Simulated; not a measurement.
SnTe2 in space group R-3m (No. 166; Sn on 3a, Te on 6c), PBE+D3(BJ) in a plane-wave PAW code, all energies at zero smearing, with the estimated change up to a 700 eV cutoff added, with one set of potentials and settings (totals compare only within such a set). Cell of 3 atoms (1 Sn, 2 Te): -19985.929 eV.

```tsv
element	reference phase	E (eV/atom)
Sn	I4_1/amd, 2 atoms in the cell	-6024.6298
Te	P3_221, 3 atoms in the cell	-6980.4930
```

Formation energy per atom, worked out: (-19985.929 − 1×(-6024.6298) − 2×(-6980.4930))/3 = -0.104 eV/atom (-10 kJ per mol of atoms), at 0 K, without zero-point energy or fitted corrections.

A made-up cell: these elements were put on the sites of a structure type; neither database checked (COD, Materials Project) lists it. Whether it is the stable phase at ambient conditions was not checked. The PBE+D3(BJ) relaxation kept the symmetry of its start; whether a distortion lowers the energy is not shown. The references are the lowest solids computed at this level, not always the standard phases. Scalar-relativistic: spin–orbit coupling is off unless named, which matters more the heavier the elements.

Potentials: the earlier of the program's two PAW sets.
